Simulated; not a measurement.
**Polymorphs of Tl₂S₃**

Level of theory: DFT PBE, scalar-relativistic, plane waves, PAW. All cells share a 420 eV cutoff and Γ-centred k meshes spaced at most about 0.3 Å⁻¹ (about 0.25 or finer for metals, 2π included). No spin polarisation.

Energies over the elements count from the elements' standard structures at the same level, with no fitted energy shifts.

Temperature and zero-point effects are left out. Only the structures computed here compete, so a lower one can exist. For metals, differences of a few meV/atom aren't resolved. Weakly bound directions are ill-defined at this level, which has no dispersion term (I4/mmm, R-3m, C2/m at 31.7 Å³/atom, P321), and this can change margins and order among such cells. Spin–orbit coupling, which can matter for Tl, is left out. The zero gap of R-3m, P-3m1 may come from the functional, which often closes small gaps. The reference form of S is held partly by dispersion forces, which this level lacks.

Invented guesses were relaxed alike, and ends that match in structure were merged. ΔE counts from the first row. Coordination counts S atoms around Tl (those within 1.25 times the shortest such distance or 1.15 times the sum of covalent radii, 1.27 where that leaves under three; a plus sign parts nearer from farther groups; the shortest distance is added where it exceeds 1.18 times the sum of covalent radii; a slash parts the counts of unlike sites). The ends were matched against large subsets of the Crystallography Open Database and the Materials Project, so a missing match doesn't prove that a structure is unreported.

```csv
#,reached from,type and space group,atoms,Å³/atom,coordination,ΔE (meV/atom),gap on mesh (eV),in databases
1,random cell,Cmmm (No. 65),5,27.4,Tl 2+4,0,0.00,no match
2,random cell,I4/mmm (No. 139),5,26.1,Tl 4+1 from 3.0 Å,59,0.00,no match
3,random cell,Cmm2 (No. 35),5,32.7,Tl 4/7 from 3.0 Å,91,0.00,no match
4,Mg2C3 type (C2/m),C2/m (No. 12),5,25.1,Tl 5+1,106,0.00,no match
5,tetradymite type (R-3m),"tetradymite, R-3m (No. 166)",5,25.3,Tl 3+3,106,0.00,no match
6,random cell,C2/m (No. 12),5,31.7,Tl 3 from 3.0 Å,145,0.00,no match
7,random cell,Fmmm (No. 69),5,27.1,Tl 4,160,0.00,no match
8,random cell,P4/mmm (No. 123),5,27.8,Tl 4+4 from 3.0 Å,269,0.00,no match
9,Ce2O3 type (P321),P321 (No. 150),5,31.3,Tl 3,293,0.00,no match
10,random cell,P4/mmm (No. 123),5,31.5,Tl 4+4 from 3.1 Å,376,0.00,no match
11,Si2Rh3 type (P-3m1),P-3m1 (No. 164),5,25.1,Tl 3+5,377,0.00,no match
```

The lowest: Space group Cmmm (No. 65), orthorhombic, a = 7.493 Å, b = 8.395 Å, c = 4.352 Å. Around Tl lie 2 S at 2.81 Å and 4 S at 3.07 Å; S on a site of symmetry m2m has 1 S at 2.03 Å and 4 Tl at 3.07 Å; S on a site of symmetry mmm has 4 Tl at 2.81 Å. Its energy over the elements is −0.11 eV/atom. A negative formation energy is needed for stability but isn't enough: competing phases decide. An observed structure of this formula, if there is one, may be missing.

```yaml
crystal:
  lattice:
    - [3.74665, -4.19737, 0.00000]
    - [3.74665, 4.19737, 0.00000]
    - [0.00000, 0.00000, 4.35220]
  atoms:
    - { symbol: Tl, position: [0.50000, 0.00000, 0.50000] }
    - { symbol: Tl, position: [0.00000, 0.50000, 0.50000] }
    - { symbol: S, position: [0.62116, 0.37884, 0.00000] }
    - { symbol: S, position: [0.37884, 0.62116, 0.00000] }
    - { symbol: S, position: [0.00000, 0.00000, 0.50000] }
```

The second: Space group I4/mmm (No. 139), tetragonal, a = 4.857 Å, c = 11.053 Å. Around Tl lie 4 S at 3.05 Å, 1 Tl at 3.68 Å and 1 S at 3.68 Å; around S on a site of symmetry mmm lie 2 S at 2.43 Å and 4 Tl at 3.05 Å; S on a site of symmetry 4/mmm is surrounded by 4 S at 2.43 Å. Counting S atoms around Tl, the first has Tl 2+4 and the second has Tl 4+1 from 3.0 Å. The first holds S–S pairs (shortest 2.03 Å); in the second the shortest S–S distance is 2.43 Å, near bonding range too. Cells relaxed within their symmetry can be saddle points.

```yaml
crystal:
  lattice:
    - [-2.42830, 2.42830, 5.52640]
    - [2.42830, -2.42830, 5.52640]
    - [2.42830, 2.42830, -5.52640]
  atoms:
    - { symbol: Tl, position: [0.16664, 0.16664, 0.00000] }
    - { symbol: Tl, position: [0.83336, 0.83336, 0.00000] }
    - { symbol: S, position: [0.50000, 0.00000, 0.50000] }
    - { symbol: S, position: [0.00000, 0.50000, 0.50000] }
    - { symbol: S, position: [0.50000, 0.50000, 0.00000] }
```

Some candidate types were left out of the draw beforehand, so a known form may be missing.
